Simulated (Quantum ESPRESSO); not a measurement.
# CaMg(ClF)2 (changed cell): field gradients at the nuclei

```
CELL_PARAMETERS angstrom
      3.63394     0.00000     0.00000
      0.00000     3.63394     0.00000
      0.00000     0.00000     7.95865
ATOMIC_POSITIONS crystal
  Mg 0.00000 0.50000 0.84637
  Ca 0.50000 0.00000 0.17164
  Cl 0.50000 0.00000 0.68140
  Cl 0.00000 0.50000 0.32382
  F  0.50000 0.50000 0.98839
  F  0.00000 0.00000 0.98839
```
The cell was made here from a computed Materials Project entry: one of 2 Ca replaced by Mg, cell and atoms relaxed (PBE without dispersion, pw.x of a modified build of Quantum ESPRESSO, symmetry kept). The parent is CaClF in P4/nmm; whether this form has been observed was not checked. The swapped cell is a model, not a known phase. Stability against distortions was not tested. The layers lie 2.8 Å apart; this gap hangs on dispersion, and neither it nor the stacking was checked against the measured crystal.

Convention: |Vzz| is the largest principal value, η_Q = (Vxx − Vyy)/Vzz, |C_Q| = |eQVzz/h|. Cores are frozen. Against all-electron runs on small test molecules, this scheme's |Vzz| missed by −3 to −9 % on Cl, −6 to +4 % (−29 % in KF) on F. Mg, Ca had no test against all-electron runs. The structure is static (0 K, no zero-point motion).

Quadrupole moments taken as inputs (sizes, barn, from the tables of PySCF and pymatgen): ²⁵Mg 0.199, ⁴³Ca 0.0408, ³⁵Cl 0.0817.

Q: What do the calculations give at each independent site (field gradients by the PAW reconstruction of the field gradient on a scalar-relativistic PBE ground state (Quantum ESPRESSO, JTH datasets), 25 Ha, k-mesh 6×6×4 through Γ)?

A: 
| site | site symmetry | Vzz (a.u.) | η_Q | ∣C_Q∣ (MHz) |
|---|---|---|---|---|
| Mg (atom 1) | 4mm | 0.096 | 0.00 | 4.48 (²⁵Mg) |
| Ca (atom 2) | 4mm | 0.050 | 0.00 | 0.48 (⁴³Ca) |
| Cl1 (atom 3) | 4mm | -0.594 | 0.00 | 11.4 (³⁵Cl) |
| Cl2 (atom 4) | 4mm | -0.374 | 0.00 | 7.18 (³⁵Cl) |
| F (atoms 5, 6) | 2mm | -0.322 | 0.06 | – |
